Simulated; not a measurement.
V2CdO6:
```cif
data_Cd2O12V4
_chemical_formula_sum 'V4 Cd2 O12'
_space_group_name_H-M_alt 'C2/m'
_space_group_IT_number 12
_space_group_name_Hall '-C 2y'
_cell_length_a 10.36065
_cell_length_b 3.58567
_cell_length_c 7.12174
_cell_angle_alpha 90.000
_cell_angle_beta 100.717
_cell_angle_gamma 90.000
loop_
_atom_site_label
_atom_site_type_symbol
_atom_site_symmetry_multiplicity
_atom_site_Wyckoff_symbol
_atom_site_fract_x
_atom_site_fract_y
_atom_site_fract_z
_atom_site_occupancy
V1 V 4 i 0.24943 0.00000 0.17759 1
Cd1 Cd 2 c 0.50000 0.50000 0.50000 1
O1 O 4 i 0.11551 0.00000 0.26065 1
O2 O 4 i 0.26232 0.50000 0.10369 1
O3 O 4 i 0.37741 0.00000 0.35865 1
```
(The calculation used a cell of 9 atoms; values per cell refer to that cell.)

Relaxed with DFT-HSE06 with PAW potentials. Indices refer to the conventional cell of C2/m, a = 10.3607 Å, b = 3.5857 Å, c = 7.1217 Å, α = γ = 90.00°, β = 100.72°.

Simulate the powder diffraction pattern (Cu Kα, λ = 1.54184 Å; lines above 1 %) up to 2θ = 90°.

Simulated powder pattern, Cu Kα, λ = 1.54184 Å (kinematic, ideal powder, no thermal factors, no anomalous dispersion; the 30 strongest lines at most, above 1 %, up to 2θ = 90°):

| 2θ (°) | d (Å) | I/Imax (%) | hkl |
|---|---|---|---|
| 12.65 | 6.998 | 32 | (001) |
| 19.57 | 4.537 | 100 | (-2 0 1) |
| 23.45 | 3.794 | 71 | (201) |
| 26.35 | 3.382 | 40 | (110) |
| 28.13 | 3.172 | 43 | (-2 0 2) |
| 30.05 | 2.974 | 89 | (111) |
| 33.67 | 2.661 | 14 | (202) |
| 35.27 | 2.545 | 22 | (400) |
| 35.77 | 2.510 | 17 | (-1 1 2) |
| 36.46 | 2.465 | 14 | (310) |
| 37.00 | 2.430 | 29 | (-3 1 1) |
| 38.60 | 2.333 | 18 | (003) |
| 40.41 | 2.232 | 10 | (311) |
| 45.88 | 1.978 | 22 | (-1 1 3) |
| 47.74 | 1.905 | 17 | (-4 0 3) |
| 47.93 | 1.898 | 22 | (312) |
| 50.94 | 1.793 | 20 | (020) |
| 53.13 | 1.724 | 6.7 | (-6 0 1) |
| 54.14 | 1.694 | 16 | (-5 1 2) |
| 55.08 | 1.667 | 11 | (-2 2 1) |
| 55.56 | 1.654 | 8.8 | (511) |
| 56.80 | 1.621 | 11 | (221) |
| 58.43 | 1.579 | 9.0 | (403) |
| 59.20 | 1.561 | 9.2 | (-2 2 2) |
| 60.63 | 1.527 | 11 | (-3 1 4) |
| 61.13 | 1.516 | 15 | (114) |
| 63.47 | 1.466 | 7.4 | (420) |
| 65.69 | 1.421 | 7.1 | (023) |
| 68.61 | 1.368 | 9.0 | (-7 1 1) |
| 72.38 | 1.306 | 8.6 | (-4 2 3) |

The first step of the workflow began from a Materials Project structure, measured or hypothetical; the Crystallography Open Database files this formula in space group No. 12, but the cells were not matched. Its standing as an ambient phase is unchecked. The HSE06 relaxation kept the symmetry of its start; its stability against distortions is not shown here. No spin polarisation was allowed.

Potentials: the later of the program's two PAW sets.
